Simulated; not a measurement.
Clean, relaxed (001) surface of Al3Ru2, space group I4/mmm (No. 139) (top face towards +c; atoms held fixed, by place in the list: 1, 2, 3, 4, 5):

```
CELL_PARAMETERS angstrom
3.10156 0.00000 0.00000
0.00000 3.10156 0.00000
0.00000 0.00000 29.74825
ATOMIC_POSITIONS crystal
Al 0.50000 0.50000 0.28573
Ru 0.00000 0.00000 0.32816
Al 0.50000 0.50000 0.37932
Ru 0.00000 0.00000 0.43048
Al 0.50000 0.50000 0.47292
Al 0.00000 0.00000 0.52590
Ru 0.50000 0.50000 0.56899
Al 0.00000 0.00000 0.61928
Ru 0.50000 0.50000 0.67180
Al 0.00000 0.00000 0.71182
```

The calculation used an electronic-structure code, DFT PBE, scalar-relativistic, plane waves, PAW. Plane waves to 420 eV, a k mesh through Γ of 9×9×1 on the computed 10-atom cell and Gaussian smearing (0.10 eV); no spin polarisation. A dipole correction removes the field between periodic images along c.

E_ads counts from the clean slab and the free adsorbate (spin-polarised where it has unpaired electrons); negative means bound. With the adsorbate the cell is lengthened along c to keep the vacuum.

Q: N (atom) is put on the top face (one adsorbate per 9.6 Å²) at each of these sites and relaxed. Order them from strongest to weakest binding.
A. top (Al) at (0.00, 0.00)
B. bridge (Al-Al) at (0.00, 0.50)
C. hollow (over Ru) at (0.50, 0.50)

A: C (-4.58 eV), B (-4.26 eV), A (-1.37 eV).

Each end is the local minimum or symmetric point that its start leads to.

For at least one of the starts the bottom face's work function also shifts by over 0.1 eV: the slab is too thin to screen the adsorbate, so the work functions aren't converged with thickness.

Spin polarisation was left out, and a magnetic state may lie lower.

Wall times, where recorded: PBE single point, 44 s on one thread (processor not recorded); PBE cell relaxation (5 atoms), 54 s on 2 threads of AMD EPYC 7R43 (Zen 3); PBE relaxation (4 runs, 10 to 11 atoms), 35 s to 2.6 min each on one thread of AMD EPYC 9R45 (Zen 5). The times give a sense of scale, and aren't a controlled comparison. Some hosts were shared, and the program was a development build.
